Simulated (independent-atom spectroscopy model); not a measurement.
Calculated thin-foil intensities (RBEB ionisation, xraylib yields and rates) for an ideal detector. Only a fixed set of main lines is modelled (Kα, Kβ; from Sc Lℓ, Lη, Lα, Lβ1-4,6,15, Lγ1-3; from Gd Mα and Mβ, which are rough), and Siegbahn partners within 80 eV are merged at their weighted mean. Lines under 0.5 % are left out. Conditions: 60 keV beam, spectrum up to 20 keV.

**Question.** Every element of the compound shows at least one peak. Which elements are present, and in what ratio?

| energy (keV) | relative intensity |
| --- | --- |
| 0.525 | 100.0 |
| 0.884 | 1.3 |
| 1.012 | 23.1 |
| 1.035 | 9.0 |
| 1.107 | 1.2 |
| 1.792 | 0.90 |
| 1.902 | 1.8 |
| 1.996 | 0.53 |
| 2.042 | 23.3 |
| 2.124 | 9.6 |
| 2.166 | 47.7 |
| 2.196 | 1.5 |
| 2.257 | 17.1 |
| 2.329 | 3.8 |
| 2.367 | 1.2 |
| 2.664 | 0.58 |
| 8.631 | 15.7 |
| 9.572 | 2.1 |
| 15.691 | 2.4 |
| 15.775 | 4.7 |
| 16.521 | 4.5 |
| 16.615 | 8.5 |
| 17.662 | 1.2 |
| 18.617 | 2.2 |

In this model the signal per atom, relative to the largest, is 0.524 for the peak at 0.525, 0.967 for the peak at 1.012, 0.979 for the peak at 2.042, 1.00 for the peak at 2.166.

**Answer.** ZrNb₂ZnO₈. Assignments: 0.525 O Kα1,2, 0.884 Zn Lℓ, 1.012 Zn Lα1,2, 1.035 Zn Lβ1, 1.107 Zn Lβ3,4, 1.792 Zr Lℓ, 1.902 Nb Lℓ, 1.996 Nb Lη, 2.042 Zr Lα1,2, 2.124 Zr Lβ1, 2.166 Nb Lα1,2, 2.196 Zr Lβ3,4, 2.257 Nb Lβ1, 2.329 Nb Lβ3,4, 2.367 Nb Lβ2,15, 2.664 Nb Lγ2,3, 8.631 Zn Kα1,2, 9.572 Zn Kβ1,3, 15.691 Zr Kα2, 15.775 Zr Kα1, 16.521 Nb Kα2, 16.615 Nb Kα1, 17.662 Zr Kβ1,3, 18.617 Nb Kβ1,3. Intensity over signal per atom gives O 100.0/0.524 ≈ 190, Zn 23.1/0.967 ≈ 24, Zr 23.3/0.979 ≈ 24, Nb 47.7/1.00 ≈ 48, in the ratio 8 : 1 : 1 : 2.
